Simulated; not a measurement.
AgI:
```cif
data_Ag4I4
_chemical_formula_sum 'Ag4 I4'
_space_group_name_H-M_alt 'P63mc'
_space_group_IT_number 186
_space_group_name_Hall 'P 6c -2c'
_cell_length_a 4.47316
_cell_length_b 4.47316
_cell_length_c 14.96611
_cell_angle_alpha 90.000
_cell_angle_beta 90.000
_cell_angle_gamma 120.000
loop_
_atom_site_label
_atom_site_type_symbol
_atom_site_symmetry_multiplicity
_atom_site_Wyckoff_symbol
_atom_site_fract_x
_atom_site_fract_y
_atom_site_fract_z
_atom_site_occupancy
Ag1 Ag 2 a 0.00000 0.00000 0.32290 1
Ag2 Ag 2 b 0.66667 0.33333 0.42718 1
I1 I 2 a 0.00000 0.00000 0.01449 1
I2 I 2 b 0.66667 0.33333 0.23544 1
```

Relaxed with r²SCAN+D4. DFT-r²SCAN+D4 with PAW potentials gives a gap of 1.97 eV.

### Question
What gap does HSE06 give on the same cell (PAW)?

### Answer
2.57 eV, 0.60 eV more. The hybrid was solved on a coarser mesh and at special points; the gap given is the minimum over both.

```tsv
k	v1 r²SCAN+D4	c1 r²SCAN+D4	v1 HSE06	c1 HSE06
Γ	0.00	1.97	0.00	2.57
A	-0.07	2.59	…	…
K	-0.74	4.04	…	…
H	-0.67	4.07	…	…
M	-0.19	3.17	-0.24	3.80
L	-0.33	3.54	…	…
```

### Question
Top valence (v1) and lowest conduction level (c1) in eV from each method's valence maximum (which need not be a listed point): supply the withheld HSE06 values.

### Answer

- A, v1 HSE06: -0.08
- A, c1 HSE06: 3.21
- H, v1 HSE06: -0.80
- H, c1 HSE06: 4.71
- L, v1 HSE06: -0.40
- L, c1 HSE06: 4.20
- K, v1 HSE06: -0.88
- K, c1 HSE06: 4.71

Cost on shared cores: the r²SCAN+D4 run (SCF on a 7×7×2 mesh, then bands and DOS) very roughly 4 core-minutes, the HSE06 run (SCF on 4×4×1, then a few points) around 2.8 core-minutes (rough); the tasks are unlike.

Space group P6_3mc. The first step of the workflow began from a Materials Project structure, measured or hypothetical. Its sites differ from those of the usual phase in this space group: another stacking or structure type. Symmetry was held in the r²SCAN+D4 relaxation; whether a distortion lowers the energy is not shown. No spin polarisation was allowed. Spin–orbit coupling is left out wherever it is not named.

Potentials: the earlier of the program's two PAW sets.
